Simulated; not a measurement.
Input file for the program:

Input:
```yaml
crystal:
  lattice:
    - [0.0, 3.0025, 3.0025]
    - [3.0025, 0.0, 3.0025]
    - [3.0025, 3.0025, 0.0]
  atoms:
    - { symbol: Li, position: [0.25, 0.25, 0.25] }
    - { symbol: Li, position: [0.75, 0.75, 0.75] }
    - { symbol: Se, position: [0.0, 0.0, 0.0] }
kpoints:
  mp_grid: { grid: [8, 8, 8] }
basis: { xc_grid: 2 }
hamiltonian:
  xc: pbe
  pseudopotentials: { kind: paw }
scf:
  occupations: { method: gaussian, width: 0.01 }
relax:
  f_tol: 0.01
  max_steps: 60
  cell: { stress_tol: 0.015 }
output: { eigenvalues: true }
```

Output (shortened):

```
Pseudopotential: Li, paw, valence charge 3
Pseudopotential: Se, paw, valence charge 16
Functional definition: PBE
Crystal: 3 atoms, lattice volume = 54.135 Å³
Basis set: ecut = 420 eV, 1067 PW (Γ), exchange–correlation on 60×60×60 points (8 copies of the dense FFT grid, shifted against one another)
Bands: 15, of which v1, the nominal top of the filled ones, is band 11 counted from 1 (10 counted from 0)
Symmetry: 48 space group operations
Space group: Fm-3m (ITA 225), of the structure as read, at distance tolerance 3.8e-5 Å
k-points: 29 of 512
SCF iter   1: F=—  HF=-5882.266202 eV  |F-HF|=—  |Δ(HF+E_count)|=         —  Δρ=4.25e-4  dr2=9.45e-5  ethr=1.77e-3  ⟨swp⟩=5.8  Hψ=2023  notcnv=0
preconditioner: auto → none
SCF iter   2: F=—  HF=-5882.266172 eV  |F-HF|=—  |Δ(HF+E_count)|=   3.02e-5  Δρ=3.50e-4  dr2=1.10e-4  ethr=4.30e-7  ⟨swp⟩=2.0  Hψ=1102  notcnv=0
SCF iter   3: F=—  HF=-5882.266139 eV  |F-HF|=—  |Δ(HF+E_count)|=   3.28e-5  Δρ=1.68e-4  dr2=2.18e-5  ethr=4.30e-7  ⟨swp⟩=2.9  Hψ=734  notcnv=0
SCF iter   4: F=—  HF=-5882.266144 eV  |F-HF|=—  |Δ(HF+E_count)|=   5.67e-6  Δρ=6.71e-5  dr2=3.71e-6  ethr=9.89e-8  ⟨swp⟩=2.0  Hψ=795  notcnv=0
SCF iter   5: F=—  HF=-5882.266143 eV  |F-HF|=—  |Δ(HF+E_count)|=   1.26e-6  Δρ=3.09e-5  dr2=7.85e-7  ethr=1.69e-8  ⟨swp⟩=2.2  Hψ=589  notcnv=0
SCF iter   6: F=—  HF=-5882.266143 eV  |F-HF|=—  |Δ(HF+E_count)|=   3.19e-7  Δρ=1.29e-5  dr2=1.41e-7  ethr=3.57e-9  ⟨swp⟩=2.4  Hψ=639  notcnv=0
SCF iter   7: F=-5882.266143 eV  HF=-5882.266143 eV  |F-HF|=1.22e-8  |Δ(HF+E_count)|=   6.34e-8  Δρ=3.57e-6  dr2=1.07e-8  ethr=4.55e-10  ⟨swp⟩=4.0  Hψ=1371  notcnv=0
SCF 1 converged in 7 iterations: F = -5882.266143 eV  dr2 = 1.07e-8
relax step   1: F+E_penalty+E_count = -5882.26614276 eV  Δ(F+E_penalty+E_count) = +0.000e0 eV  max|allowed force component| = 1.156e-17 eV/Å  Δτ_max = 0.0000 Å  P = +0.023 GPa  Ω = 54.135 Å³  (7 SCF iters, dr2 threshold 1.00e-7 eV, accepted)
Crystal: 3 atoms, lattice volume = 54.168 Å³
iter 1 solved again at ethr=5.68e-10 eV; its pass at ethr=3.10e-3 eV (dr2=1.25e-7 eV) is discarded
SCF iter   1: F=—  HF=-5882.266140 eV  |F-HF|=—  |Δ(HF+E_count)|=         —  Δρ=1.40e-5  dr2=1.21e-7  ethr=5.68e-10  ⟨swp⟩=2.0  Hψ=2591  notcnv=0
preconditioner: auto → none
SCF iter   2: F=—  HF=-5882.266145 eV  |F-HF|=—  |Δ(HF+E_count)|=   4.75e-6  Δρ=6.16e-6  dr2=2.87e-8  ethr=5.51e-10  ⟨swp⟩=2.0  Hψ=609  notcnv=0
SCF iter   3: F=—  HF=-5882.266145 eV  |F-HF|=—  |Δ(HF+E_count)|=   7.33e-9  Δρ=1.63e-6  dr2=1.58e-9  ethr=1.30e-10  ⟨swp⟩=3.0  Hψ=754  notcnv=0
SCF iter   4: F=-5882.266145 eV  HF=-5882.266145 eV  |F-HF|=3.64e-12  |Δ(HF+E_count)|=  5.97e-10  Δρ=3.43e-7  dr2=8.67e-11  ethr=6.07e-12  ⟨swp⟩=4.0  Hψ=1466  notcnv=0
SCF 2 converged in 4 iterations: F = -5882.266145 eV  dr2 = 8.67e-11
relax step   2: F+E_penalty+E_count = -5882.26614468 eV  Δ(F+E_penalty+E_count) = -1.929e-6 eV  max|allowed force component| = 5.705e-17 eV/Å  Δτ_max = 0.0000 Å  P = +0.003 GPa  Ω = 54.168 Å³  energy of the carried Pulay correction = -7.464e-7 eV  (4 SCF …
Crystal: 3 atoms, lattice volume = 54.168 Å³
iter 1 solved again at ethr=3.29e-7 eV; its pass at ethr=3.10e-3 eV (dr2=7.24e-5 eV) is discarded
SCF iter   1: F=—  HF=-5882.266140 eV  |F-HF|=—  |Δ(HF+E_count)|=         —  Δρ=2.53e-6  dr2=3.00e-9  ethr=3.29e-7  ⟨swp⟩=2.0  Hψ=3050  notcnv=0
preconditioner: auto → none
SCF iter   2: F=—  HF=-5882.266145 eV  |F-HF|=—  |Δ(HF+E_count)|=   4.51e-6  Δρ=1.66e-6  dr2=1.92e-9  ethr=1.37e-11  ⟨swp⟩=3.2  Hψ=888  notcnv=0
SCF iter   3: F=—  HF=-5882.266145 eV  |F-HF|=—  |Δ(HF+E_count)|=  2.75e-10  Δρ=8.27e-7  dr2=3.69e-10  ethr=8.72e-12  ⟨swp⟩=2.1  Hψ=510  notcnv=0
SCF iter   4: F=—  HF=-5882.266145 eV  |F-HF|=—  |Δ(HF+E_count)|=  6.73e-11  Δρ=4.59e-7  dr2=9.28e-11  ethr=1.68e-12  ⟨swp⟩=1.8  Hψ=468  notcnv=0
SCF iter   5: F=—  HF=-5882.266145 eV  |F-HF|=—  |Δ(HF+E_count)|=  8.55e-11  Δρ=1.86e-7  dr2=1.36e-11  ethr=1.00e-12  ⟨swp⟩=1.5  Hψ=454  notcnv=0
SCF iter   6: F=-5882.266145 eV  HF=-5882.266145 eV  |F-HF|=0.00e0  |Δ(HF+E_count)|=  2.00e-11  Δρ=4.87e-8  dr2=1.01e-12  ethr=1.00e-12  ⟨swp⟩=3.9  Hψ=1663  notcnv=0
SCF 3 converged in 6 iterations: F = -5882.266145 eV  dr2 = 1.01e-12
relax step   3: F+E_penalty+E_count = -5882.26614469 eV  Δ(F+E_penalty+E_count) = -5.457e-11 eV  max|allowed force component| = 4.934e-17 eV/Å  Δτ_max = 0.0000 Å  P = +0.003 GPa  Ω = 54.168 Å³  stress off target by 2.55e-3 GPa  SCF on the basis re-selected at …
basis re-selected at this cell: Δ(F+E_penalty+E_count) = -5.457e-11 eV, ΔP = +0.000 GPa vs the last step
the relaxation is at rest under the 48 symmetry operations that the run kept from its start: a minimum is not shown …
SCF converged after 6 iterations
Free energy (F): -5882.266145 eV
Harris-Foulkes:  -5882.266145 eV  (|F-HF|=0.00e0)
Internal energy: -5882.266145 eV  (E = F + TS)
E sigma→0 (E₀):  -5882.266145 eV
Fermi energy:    4.891414 eV
--- Per-component energies (eV) ---
  E_band       = -590.258794
  E_kinetic    = 164.168722
  E_local      = -3020.835429  (includes V_loc(G=0)·N_el)
  E_nonlocal   = -662.862625
  E_hartree    = 1431.354789
  E_xc         = -127.112809
  E_vxc        = -127.760598  (∫ρ·V_xc dr)
  E_paw        = -1952.992671  (= ΣΔE_a)
  E_vpaw       = 194.322027  (= ΣTr[D̂ρ^β])
  E_aug_tail   = -0.000436  (compensation charges beyond the density's cutoff)
  E_ewald      = -1713.985686
  E_smearing   =  0.000000  (= −TS)
  E_closure    =  0.000000  (closes the sum)
  Σ components = -5882.266145   (vs F -5882.266145, Δ=0.00e0)
  [band-id]    e_kinetic+e_local+e_nonlocal+2·e_hartree+e_vxc+e_vpaw+e_augmentation_tail = -590.258760   (vs E_band -590.258794, Δ=3.36e-5)
--- Forces (eV/Å), atoms counted from 1 ---
  atom   1  Li     0.00000000     0.00000000     0.00000000
  atom   2  Li     0.00000000     0.00000000     0.00000000
  atom   3  Se     0.00000000     0.00000000     0.00000000
  max |Σ_I F_I| component: 2.31e-17 eV/Å
--- Stress (GPa, compression-positive) ---
        0.002549       0.000000       0.000000
        0.000000       0.002549       0.000000
        0.000000       0.000000       0.002549
  P = ⅓ Tr σ = 0.0025 GPa (0.025 kbar)
--- Band table (eV; the first three rows and the last of 29) ---
  k-point 0: bands = ["-42.1850", "-42.1850", "-42.1850", "-42.1809", "-42.1809", "-41.2990", "-41.2752", "-7.9902", "3.4008", "3.4008", "3.4008", "6.7786", "9.0289", "9.0289", "9.0289"]
  k-point 1: bands = ["-42.1851", "-42.1850", "-42.1850", "-42.1809", "-42.1809", "-41.2980", "-41.2759", "-7.9418", "2.7503", "3.3091", "3.3091", "7.2693", "9.2573", "9.2573", "9.3897"]
  k-point 2: bands = ["-42.1855", "-42.1850", "-42.1850", "-42.1808", "-42.1808", "-41.2952", "-41.2780", "-7.8190", "1.6474", "3.1121", "3.1121", "7.9216", "9.5695", "9.5695", "10.2832"]
  k-point 28: bands = ["-42.1856", "-42.1856", "-42.1848", "-42.1809", "-42.1808", "-41.2858", "-41.2858", "-7.5110", "1.5045", "1.5045", "1.6536", "8.5554", "9.7850", "11.4331", "11.4331"]
--- Relaxed structure (2 steps of the walk, 2 accepted, 1 SCFs on fresh bases) ---
  F+E_penalty+E_count = -5882.26614469 eV   max|allowed force component| = 4.934e-17 eV/Å   (the final SCF, on the basis selected at the relaxed cell)
  cell:  # Å, volume = 54.1683 Å³
    - [0.0, 3.003113794473834, 3.003113794473834]
    - [3.003113794473834, 0.0, 3.003113794473834]
    - [3.003113794473834, 3.003113794473834, 0.0]
  atoms:
    - { symbol: Li, position: [0.24999999999999997, 0.24999999999999997, 0.24999999999999997] }
    - { symbol: Li, position: [0.7499999999999999, 0.7499999999999999, 0.7499999999999999] }
    - { symbol: Se, position: [0.0, 0.0, 0.0] }
```

Cost: very roughly 5 core-seconds on shared cores.

The PBE relaxation kept the symmetry of its start. Spin–orbit coupling is left out wherever it is not named.

Potentials: the later of the program's two PAW sets.

The program is a plane-wave DFT code.
